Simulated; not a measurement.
CaF₂:
Space group Pmc2₁ (No. 26); a = 3.470 Å, b = 4.106 Å, c = 5.876 Å, α = 90.00°, β = 90.00°, γ = 90.00°

| atom | site | symmetry | x | y | z |
|---|---|---|---|---|---|
| Ca | 2a | m.. | 0.0000 | 0.1442 | 0.7021 |
| F | 2b | m.. | 0.5000 | 0.0886 | 0.9795 |
| F | 2a | m.. | 0.0000 | 0.3675 | 0.3513 |

Relaxed at zero pressure with the unnamed program at the PBEsol level (PAW).

Question: The volume is lowered by 9 % and shape and atoms relax at that volume. What pressure results, and how do the axes share the change?

Answer: 8.0 GPa; a -4.5 %, b -2.3 %, c -2.4 %; the energy rises by 29 meV/atom.

Question: The gap sampled on the k-mesh is 6.33 eV before. And after?

Answer: 6.45 eV.

Question: Give the new structure.

Answer: 
Space group Pmc2₁ (No. 26); a = 3.3118 Å, b = 4.0115 Å, c = 5.7336 Å, α = β = γ = 90.00°

| atom | site | symmetry | x | y | z |
|---|---|---|---|---|---|
| Ca | 2a | m.. | 0.0000 | 0.1480 | 0.7010 |
| F | 2b | m.. | 0.5000 | 0.1055 | 0.9828 |
| F | 2a | m.. | 0.0000 | 0.3635 | 0.3492 |

The phase is kept; no other phase was compared at this pressure.

Space group Pmc2_1. The first step of the workflow began from a Materials Project structure, measured or hypothetical; the Crystallography Open Database copy checked does not list it. It is not the phase usual at ambient conditions (space group No. 225). Symmetry was held in the PBEsol relaxation; its stability against distortions is not shown here.

Potentials: the later of the program's two PAW sets.
